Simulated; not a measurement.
A relaxed cell of SiBr₂ is given with its symmetry left out. The cell was found from a structure generator's guess, not taken from experiment.

Computed with DFT PBE+D3(BJ), scalar-relativistic, plane waves, PAW. Cutoff 420 eV, Γ-centred mesh, Gaussian smearing, no spin polarisation.

```xyz
3
Lattice="3.9125 0.0000 0.0000 -1.9563 3.3884 0.0000 0.0000 0.0000 6.3136" Properties=species:S:1:pos:R:3 pbc="T T T"
Si    0.0000    0.0000    0.0000
Br    0.0000    2.2589    4.7342
Br    1.9563    1.1295    1.5794
```

The zero of energy is the elements' standard structures at the same level; no fitted shifts are applied. The references include crystalline Br.

Question: Find its symmetry and describe it.

Answer: P-3m1 (No. 164), the cadmium iodide type. Conventional cell: a = 3.913 Å, c = 6.314 Å. Around Si lie 6 Br at 2.76 Å; Br has 3 Si at 2.76 Å.

Question: What is its formation energy per atom?

Answer: −0.282 eV/atom. It lies below the elements, which doesn't yet make it stable against other compounds or structures.

Question: Is it a metal?

Answer: No, the gap on the 9×9×4 mesh is 1.64 eV.

Question: From what recipe could a structure generator have reached it?

Answer: One such recipe: close-packed anion layers stacked AB, next cell at A, with sites between them filled layer by layer (P-3m1, No. 164). Other recipes can lead to the same cell.

The last run used a 9×9×4 mesh (in the run's order of axes) for its 3-atom cell and Gaussian smearing of 0.02 eV. Kohn–Sham gaps at this level usually fall short of measured ones. A structure relaxed within its symmetry needn't be a true minimum.

Wall time of the runs with 3 atoms in the input, where recorded: PBE+D3(BJ) single point, 1.5 s; PBE+D3(BJ) cell relaxation (2 runs), 9.9 to 15 s each. They ran on one thread of Arm Neoverse V1. Launch command: `dft run input.yaml --threads 1 --pin off --max-ram 2048MiB --backend cpu --events-out ev --progress --plain --runs-dir out`. Each time covers all that its run computed. The hosts were shared, and the program was a development build.
